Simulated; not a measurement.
A starting guess for Au:

```yaml
crystal:
  lattice:
    - [2.88400, 0.00000, 0.00000]
    - [-1.44200, 2.49762, 0.00000]
    - [0.00000, 0.00000, 9.42000]
  atoms:
    - { symbol: Au, position: [0.66667, 0.33333, 0.75000] }
    - { symbol: Au, position: [0.00000, 0.00000, 0.00000] }
    - { symbol: Au, position: [0.33333, 0.66667, 0.25000] }
    - { symbol: Au, position: [0.00000, 0.00000, 0.50000] }
```

Question: What pressure does DFT-r²SCAN with PAW potentials find here?

Answer: 5.7 GPa.

Question: Cell and atoms are relaxed under the start's symmetry. What changes?

Answer: The volume grows by 3.5 % and the energy changes by -13 meV/atom; space group P6_3/mmc. Structure at the end of this first relaxation, on a 13×13×4 k-mesh:
```yaml
crystal:
  lattice:
    - [2.89015, 0.00000, 0.00000]
    - [-1.44507, 2.50294, 0.00000]
    - [0.00000, 0.00000, 9.70533]
  atoms:
    - { symbol: Au, position: [0.66667, 0.33333, 0.75000] }
    - { symbol: Au, position: [0.00000, 0.00000, 0.00000] }
    - { symbol: Au, position: [0.33333, 0.66667, 0.25000] }
    - { symbol: Au, position: [0.00000, 0.00000, 0.50000] }
```

The start of the workflow was typed in or built on a structure type; the Crystallography Open Database files this formula in space group No. 194, but the cells were not matched. It is not the phase usual at ambient conditions (space group No. 225). The cell was relaxed with r²SCAN under the symmetry of its start; its stability against distortions is not shown here. Scalar-relativistic: spin–orbit coupling is off unless named, which matters more the heavier the elements.

Potentials: the earlier of the program's two PAW sets. The files were generated under PBE; for other functionals the program regenerates the frozen cores, and for LDA and PBEsol the local potential too.
